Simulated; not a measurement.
The relaxed structure here is a generated cell of V2Si: the first start was made by a random draw of sites in a space group, and the end was not matched to a known phase here, so it may be hypothetical.

The end point of a relaxation of V₂Si. The numbers are results of r2SCAN (plane waves to 500 eV, PAW, scalar-relativistic), not measurements.

```
CELL_PARAMETERS angstrom
      4.13315     0.00000     0.00000
     -2.06658     3.57941     0.00000
      0.00000     0.00000     2.58829
ATOMIC_POSITIONS crystal
  Si 0.00000 0.00000 0.50000
  V  0.66667 0.33333 0.13702
  V  0.33333 0.66667 0.86298
```

### Question
Find the space group and the Wyckoff positions (tolerance 0.01 Å).

### Answer
Space group P-3m1 (No. 164); a = 4.1332 Å, b = 4.1332 Å, c = 2.5883 Å, α = 90.00°, β = 90.00°, γ = 120.00°

```
atom  site  symmetry       x       y       z
----  ----  --------  ------  ------  ------
Si      1b      -3m.  0.0000  0.0000  0.5000
V       2d       3m.  0.6667  0.3333  0.1370
```

### Question
Give the shortest distances between elements (the closest pairs, up to four, under 3.6 Å).

### Answer
V–V 2.49 Å; Si–V 2.56 Å; Si–Si 2.59 Å.

```json
{
  "volume_per_atom": "12.76 Å³",
  "band_gap": "no gap (metallic)",
  "Density of states at the Fermi level": "about 0.46 states/eV/atom (0.05 eV Fermi–Dirac broadening, 13×13×18 k-mesh)",
  "magnetic_moment": "zero (the starting moments vanished)"
}
```

No spin polarisation in the result: the starting moments vanished.

The run could not lose the symmetry of its start, so the end can be a saddle point.
